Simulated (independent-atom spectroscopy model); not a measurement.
**EuNi₅As₃: electron backscattering and penetration**

Material: EuNi₅As₃, density 8.429 g/cm³ (from a DFT-relaxed cell). Monte Carlo simulation with 6000 electron tracks, free-atom Dirac elastic cross sections and the Joy-Luo stopping power; no straggling, secondaries or channelling.

Beam tilt 30° from the normal.

| beam (keV) | backscatter coefficient | mean exit energy / beam energy | depth holding 99 % of tracks (nm) | median deposition depth (nm) | radius holding 90 % of exits (nm) |
| --- | --- | --- | --- | --- | --- |
| 5 | 0.38 | 0.72 | 120 | 34 | 65 |
| 10 | 0.39 | 0.73 | 340 | 100 | 190 |
| 50 | 0.39 | 0.73 | 4800 | 1400 | 2900 |

Run: 2.1 s of CPU time on 1 thread of Intel(R) Xeon(R) Processor @ 2.60GHz (shared host), peak memory 0.87 GiB.
